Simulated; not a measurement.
Relaxed LaN (rock salt):

```
CELL_PARAMETERS angstrom
      0.00000     5.25142     5.25142
      2.62571     0.00000     2.62571
      2.62571     2.62571     0.00000
ATOMIC_POSITIONS crystal
  La 0.25000 0.50000 0.50000
  La 0.75000 0.50000 0.50000
  N  0.00000 0.00000 0.00000
  N  0.50000 0.00000 0.00000
```

The atoms are displaced by Q × the pattern below (from a DFPT mode at L = (0.5, 0.0, 0.0), largest move 1; Q in Å), at fixed cell. It is one choice among 2 degenerate patterns. (q is in reciprocal vectors of the primitive cell; the cell shown is doubled to hold the pattern.)

| atom | x | y | z |
|---|---|---|---|
| La1 | 0.285 | -0.520 | 0.805 |
| La2 | -0.285 | 0.520 | -0.805 |

Atoms not listed stay in place.

Calculation: PBEsol (plane waves to 420 eV, PAW, scalar-relativistic). k mesh 15×15×15 (Γ-centred), Fermi-Dirac smearing 0.05 eV. With partly filled bands, energies and forces of such displacements shift with the k mesh and the smearing. At this level the bands of LaN touch or barely overlap. LaN is run without spin polarisation. LaN was relaxed with its symmetry unable to fall, and at this level the rock-salt structure is a saddle, not a minimum: it has imaginary phonons at Γ and X, though none at L. The relaxation of LaN began in P3_121 and ended in this group.

| Q (Å) | −dE/dQ from forces (eV/Å) |
|---|---|
| -0.280 | 1.902 |
| -0.233 | 1.593 |
| -0.187 | 1.283 |
| -0.140 | 0.968 |
| -0.093 | 0.649 |
| -0.047 | 0.326 |
| 0.000 | 0.000 |
| 0.047 | -0.326 |
| 0.093 | -0.649 |
| 0.140 | -0.968 |
| 0.187 | -1.283 |
| 0.233 | -1.593 |
| 0.280 | -1.902 |

**Question.** What harmonic wavenumber does the curvature at Q = 0 give?

**Answer.** 83 cm⁻¹. E″ = 6.99 eV/Å², M = Σ mᵢ|uᵢ|² = 277.8 u, ν̃ = 521.5·√(|E″|/M).

(For displaced atoms, the force is minus the slope of the energy, and its curvature is a force constant, which sets phonon frequencies.)
